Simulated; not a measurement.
Screening note. Gaps differ from one level of theory to the next, and quantities that depend exponentially on the gap inherit the difference many times over.

Si is included as a familiar case. T = 300 K, k_BT = 0.02585 eV. HSE06 is the comparison here, not the truth.

Levels of theory: the r²SCAN gap: r²SCAN, on the r²SCAN cell; the HSE06 gap: HSE06, on the r²SCAN cell.

Runs started from generated or typed cells of the structure named: Si. Not checked to be the ambient phase: Rb2TiCl6 (Fm-3m, cF36); Na2Te (anti-fluorite); Rb2PtCl6 (Fm-3m, cF36). Spin–orbit coupling is left out unless named; in separate runs it moves the gap by Na2Te (anti-fluorite) −0.23 eV (r²SCAN), Rb2PtCl6 (Fm-3m, cF36) −0.15 eV (r²SCAN); it moves the gap of Rb2TiCl6 (Fm-3m, cF36) by under 0.05 eV.

The figures follow from the printed values by these rules: opening = HSE06 − r²SCAN; ratio = HSE06/r²SCAN; n_i ∝ exp(−E_g/2k_BT), so decades = opening/(2k_BT ln 10); edge shift = 1239.8 nm × (1/first gap − 1/last gap).

| crystal | r²SCAN gap (eV) | HSE06 gap (eV) |
|---|---|---|
| Rb2TiCl6 (Fm-3m, cF36) | 2.45 | 3.50 |
| Na2Te (anti-fluorite) | 2.67 | 2.88 |
| Si (diamond type), reference | 0.77 | 1.14 |
| Rb2PtCl6 (Fm-3m, cF36) | 2.14 | 3.26 |

**Question.** Which rows meet all of these limits: the HSE06 gap above 3.1 eV, gap opening above 0.71 eV? Of those, which is best by gap opening?

**Answer.** The worked columns:

```
crystal                       opening (eV)  ratio  change in n_i (decades)  edge shift (nm)
----------------------------  ------------  -----  -----------------------  ---------------
Rb2TiCl6 (Fm-3m, cF36)               1.050   1.43                      8.8              152
Na2Te (anti-fluorite)                0.210   1.08                      1.8             33.9
Si (diamond type), reference         0.370   1.48                      3.1              523
Rb2PtCl6 (Fm-3m, cF36)               1.120   1.52                      9.4              199
```

Na2Te (anti-fluorite) fails on the HSE06 gap (2.88) and gap opening (0.210); Si fails on the HSE06 gap (1.14) and gap opening (0.370). Left: Rb2PtCl6 (Fm-3m, cF36) (1.120 ± 0.099), Rb2TiCl6 (Fm-3m, cF36) (1.050 ± 0.099). Rb2PtCl6 (Fm-3m, cF36) and Rb2TiCl6 (Fm-3m, cF36) are too close to call; the reference has 0.370. The ± follows from allowances picked for this note (r²SCAN gap 0.07 eV, HSE06 gap 0.07 eV), carried to first order and added in quadrature; rows tie if closer than their two ± added in quadrature.

For Rb2PtCl6 (Fm-3m, cF36), step by step:

- gap opening: 3.26 − 2.14 = 1.120 eV
- ratio: 3.26/2.14 = 1.52
- change in n_i: 1.120/(2 × 0.02585 × 2.3026) = 9.4 decades
- edge shift: 1239.8/2.14 − 1239.8/3.26 = 199 nm

All gaps of a row belong to one cell; the dearer levels use coarser meshes. Where several phases of a formula are at hand, those over 0.1 eV/atom above the lowest were not drawn (by r²SCAN where it compared them, else by the largest value; a layered or molecular lowest phase counts only with a dispersion term); other phases could lie lower still. Crystals of Pb, Bi, Tl or Hg, those whose gap spin–orbit coupling moves by over 0.3 eV, and those of Te, I or Sb with no such test at hand were not drawn. Rows were sampled with a lean to familiar crystals, related or not, whatever their agreement with measurement; tables with many equal figures were not kept. Limits of the draw: first gap over 0.2 eV; no magnets, V to Ni, Ru, Rh, Os or Ir; no unfamiliar magnets, and cubic perovskites only if shown or known to be stable. As a rule kept out of such tables: 4f compounds, open-shell compounds run without a Hubbard term, cells found unstable in the tests at hand, cells close to a higher symmetry, and runs set to a pressure or over 12 % in volume from the crystal's fullest run.
